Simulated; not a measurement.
The relaxed structure here is a generated cell of Ge: the first start was made by placing the elements on the sites of a structure type, and the end was not matched to a known phase here, so it may be hypothetical. Known forms of Ge include space group No. 227.

One stationary structure of Ge. Method: r2SCAN (plane waves to 500 eV, PAW, scalar-relativistic).

```xyz
8
Lattice="5.3689 0.0000 0.0000 0.0000 5.3689 0.0000 0.0000 0.0000 5.3689" Properties=species:S:1:pos:R:3 pbc="T T T"
Ge     1.3422     0.0000     2.6845
Ge     4.0267     0.0000     2.6845
Ge     0.0000     2.6845     1.3422
Ge     0.0000     2.6845     4.0267
Ge     2.6845     1.3422     0.0000
Ge     2.6845     4.0267     0.0000
Ge     0.0000     0.0000     0.0000
Ge     2.6845     2.6845     2.6845
```

Find the space group and the Wyckoff positions (tolerance 0.01 Å).

Space group Pm-3n (No. 223); a = b = c = 5.3689 Å, α = β = γ = 90.00°

| atom | site | symmetry | x | y | z |
|---|---|---|---|---|---|
| Ge | 6c | -4m.2 | 0.0000 | 0.5000 | 0.2500 |
| Ge | 2a | m-3. | 0.0000 | 0.0000 | 0.0000 |

Give the shortest distances between elements (the closest pairs, up to four, under 3.6 Å).

Ge–Ge 2.68 Å.

* **Volume per atom**: 19.35 Å³
* **Band gap**: no gap (metallic)
* **Density of states at the Fermi level**: about 0.51 states/eV/atom (0.05 eV Fermi–Dirac broadening, 9×9×9 k-mesh)

No spin polarisation in the result.

The run could not lose the symmetry of its start: the end is stationary, and may be a saddle point rather than a minimum.

All atoms sit on sites fixed by symmetry, so only the cell could relax.
